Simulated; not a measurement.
A relaxation computed with an electronic-structure code, from input to last step.

```yaml
crystal:
  lattice:
    - [0.0, 0.0, 3.9638905255]
    - [-2.800008481, -2.800008481, 0.0]
    - [5.600016962, -2.800008481, 0.0]
  atoms:
    - { symbol: Cd, position: [0.5, 0.1666666667, 0.3333333333] }
    - { symbol: Mn, position: [0.5, 0.5, 0.0], spin: 1.53 }
    - { symbol: Cd, position: [0.5, 0.8333333333, 0.6666666667] }
    - { symbol: Ir, position: [0.0, 0.6666666667, 0.3333333333], spin: -0.047 }
    - { symbol: Ir, position: [0.0, 1.0, 0.0], spin: -0.047 }
    - { symbol: Ir, position: [0.0, 0.3333333333, 0.6666666667], spin: -0.047 }
basis:
  ecutwfc: 420
kpoints:
  mp_grid: { grid: [10, 10, 10] }
hamiltonian:
  xc: pbe
scf:
  occupations: { method: gaussian, width: 0.1 }
output:
  forces: true
  stress: true
  eigenvalues: true
  populations: true
magnetization:
  spin_polarized: true
relax:
  adjacent_minimum: "off"
  f_tol: 0.015
  max_steps: 60
  cell: { stress_tol: 0.15 }
```

```bash
dft run input.yaml --threads 1 --pin off --max-ram 2560MiB --backend cpu --events-out ev --progress --plain --runs-dir out
```

Level of theory: DFT PBE, scalar-relativistic, plane waves, PAW.

Of 8 frames 8 are shown, positions in Å and forces in eV/Å; the SCF threshold varies from step to step. Steps run on the plane waves of an earlier cell, with a Pulay correction in the pressure. The basis is chosen afresh for the last frame, the zero of the energies, and at times for earlier ones too; energy and pressure step there, also at an unchanged geometry.

```xyz
6
Lattice="0.0000 0.0000 3.9639 -2.8000 -2.8000 0.0000 5.6000 -2.8000 0.0000" Properties=species:S:1:pos:R:3:forces:R:3 pbc="T T T" step=1 free_energy_over_end_meV_per_atom=50.82 pressure_GPa=5.24
Cd    1.4000   -1.4000    1.9819   -0.4575    0.4575    0.0000
Mn   -1.4000   -1.4000    1.9819    0.0000    0.0000    0.0000
Cd    1.4000   -4.2000    1.9819    0.4575   -0.4575    0.0000
Ir    0.0000   -2.8000    0.0000   -0.6653    0.6653    0.0000
Ir   -2.8000   -2.8000    0.0000    0.0000    0.0000    0.0000
Ir    2.8000   -2.8000    0.0000    0.6653   -0.6653    0.0000
6
Lattice="0.0000 0.0000 3.9683 -2.8903 -2.8903 0.0000 5.7809 -2.8906 0.0000" Properties=species:S:1:pos:R:3:forces:R:3 pbc="T T T" step=2 free_energy_over_end_meV_per_atom=34.10 pressure_GPa=-5.97
Cd    1.3926   -1.3926    1.9842    0.4547   -0.4547    0.0000
Mn   -1.4451   -1.4451    1.9842    0.0000    0.0000    0.0000
Cd    1.4980   -4.3883    1.9842   -0.4547    0.4547    0.0000
Ir   -0.0848   -2.8055    0.0000   -0.2055    0.2055    0.0000
Ir   -2.8903   -2.8903    0.0000    0.0000    0.0000    0.0000
Ir    2.9754   -2.9754    0.0000    0.2055   -0.2055    0.0000
6
Lattice="0.0000 0.0000 3.8691 -2.9105 -2.9105 0.0000 5.7422 -2.8317 0.0000" Properties=species:S:1:pos:R:3:forces:R:3 pbc="T T T" step=3 free_energy_over_end_meV_per_atom=6.55 pressure_GPa=-0.89
Cd    1.4197   -1.4197    1.9346    0.2301   -0.2301    0.0000
Mn   -1.4553   -1.4553    1.9346    0.0000    0.0000    0.0000
Cd    1.4120   -4.3225    1.9346   -0.2301    0.2301    0.0000
Ir   -0.1642   -2.7463    0.0000    0.0216   -0.0216    0.0000
Ir   -2.9105   -2.9105    0.0000    0.0000    0.0000    0.0000
Ir    2.9959   -2.9959    0.0000   -0.0216    0.0216    0.0000
6
Lattice="0.0000 0.0000 3.7865 -2.9306 -2.9306 0.0000 5.7822 -2.8516 0.0000" Properties=species:S:1:pos:R:3:forces:R:3 pbc="T T T" step=4 free_energy_over_end_meV_per_atom=1.92 pressure_GPa=0.51
Cd    1.4603   -1.4603    1.8933   -0.0173    0.0173    0.0000
Mn   -1.4653   -1.4653    1.8933    0.0000    0.0000    0.0000
Cd    1.3913   -4.3219    1.8933    0.0173   -0.0173    0.0000
Ir   -0.1840   -2.7466    0.0000    0.0640   -0.0640    0.0000
Ir   -2.9306   -2.9306    0.0000    0.0000    0.0000    0.0000
Ir    3.0356   -3.0356    0.0000   -0.0640    0.0640    0.0000
6
Lattice="0.0000 0.0000 3.7560 -2.9312 -2.9312 0.0000 5.8238 -2.8925 0.0000" Properties=species:S:1:pos:R:3:forces:R:3 pbc="T T T" step=5 free_energy_over_end_meV_per_atom=0.73 pressure_GPa=-0.08
Cd    1.4777   -1.4777    1.8780   -0.0594    0.0594    0.0000
Mn   -1.4656   -1.4656    1.8780    0.0000    0.0000    0.0000
Cd    1.4149   -4.3461    1.8780    0.0594   -0.0594    0.0000
Ir   -0.1674   -2.7639    0.0000   -0.0208    0.0208    0.0000
Ir   -2.9312   -2.9312    0.0000    0.0000    0.0000    0.0000
Ir    3.0599   -3.0599    0.0000    0.0208   -0.0208    0.0000
6
Lattice="0.0000 0.0000 3.7127 -2.9347 -2.9347 0.0000 5.8670 -2.9323 0.0000" Properties=species:S:1:pos:R:3:forces:R:3 pbc="T T T" step=6 free_energy_over_end_meV_per_atom=0.18 pressure_GPa=0.10
Cd    1.4886   -1.4886    1.8563    0.0102   -0.0102    0.0000
Mn   -1.4673   -1.4673    1.8563    0.0000    0.0000    0.0000
Cd    1.4437   -4.3784    1.8563   -0.0102    0.0102    0.0000
Ir   -0.1622   -2.7725    0.0000    0.0045   -0.0045    0.0000
Ir   -2.9347   -2.9347    0.0000    0.0000    0.0000    0.0000
Ir    3.0945   -3.0945    0.0000   -0.0045    0.0045    0.0000
6
Lattice="0.0000 0.0000 3.7050 -2.9388 -2.9388 0.0000 5.8742 -2.9353 0.0000" Properties=species:S:1:pos:R:3:forces:R:3 pbc="T T T" step=7 free_energy_over_end_meV_per_atom=0.17 pressure_GPa=-0.01
Cd    1.4919   -1.4919    1.8525   -0.0002    0.0002    0.0000
Mn   -1.4694   -1.4694    1.8525    0.0000    0.0000    0.0000
Cd    1.4435   -4.3823    1.8525    0.0002   -0.0002    0.0000
Ir   -0.1635   -2.7754    0.0000   -0.0008    0.0008    0.0000
Ir   -2.9388   -2.9388    0.0000    0.0000    0.0000    0.0000
Ir    3.0988   -3.0988    0.0000    0.0008   -0.0008    0.0000
6
Lattice="0.0000 0.0000 3.7050 -2.9388 -2.9388 0.0000 5.8742 -2.9353 0.0000" Properties=species:S:1:pos:R:3:forces:R:3 pbc="T T T" step=8 free_energy_over_end_meV_per_atom=0.00 pressure_GPa=-0.01
Cd    1.4919   -1.4919    1.8525   -0.0002    0.0002    0.0000
Mn   -1.4694   -1.4694    1.8525    0.0000    0.0000    0.0000
Cd    1.4435   -4.3823    1.8525    0.0002   -0.0002    0.0000
Ir   -0.1635   -2.7754    0.0000   -0.0009    0.0009    0.0000
Ir   -2.9388   -2.9388    0.0000    0.0000    0.0000    0.0000
Ir    3.0988   -3.0988    0.0000    0.0009   -0.0009    0.0000
```

It took 11 min on 1 thread of Intel(R) Xeon(R) 6975P-C (Granite Rapids), with other jobs on the host, peak memory 1.6 GiB.

Spin-orbit coupling is left out, which matters for the bands of heavy elements. 